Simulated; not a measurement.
Te$_{2}$Pt in space group P-3m1 (No. 164; Te on 2d, Pt on 1a), plane-wave PAW r²SCAN, all energies at zero smearing, with the estimated change up to a 700 eV cutoff added, with one set of potentials and settings (totals compare only within such a set). Cell of 3 atoms (2 Te, 1 Pt): -26527.723 eV.

| element | reference phase | E (eV/atom) |
|---|---|---|
| Te | P3_121, 3 atoms in the cell | -6994.8235 |
| Pt | Fm-3m, 1 atoms in the cell | -12536.7848 |

Formation energy per atom, worked out: (-26527.723 − 2×(-6994.8235) − 1×(-12536.7848))/3 = -0.431 eV/atom (-42 kJ per mol of atoms), at 0 K, without zero-point energy or fitted corrections.

Symmetry was held in the r²SCAN relaxation. The run is not spin-polarised. A crystal of weakly bound layers computed without a dispersion correction: the cell and the soft elastic constants depend strongly on that. The references are the lowest solids computed at this level, not always the standard phases. Scalar-relativistic: spin–orbit coupling is off unless named, which matters more the heavier the elements.

Potentials: the later of the program's two PAW sets.
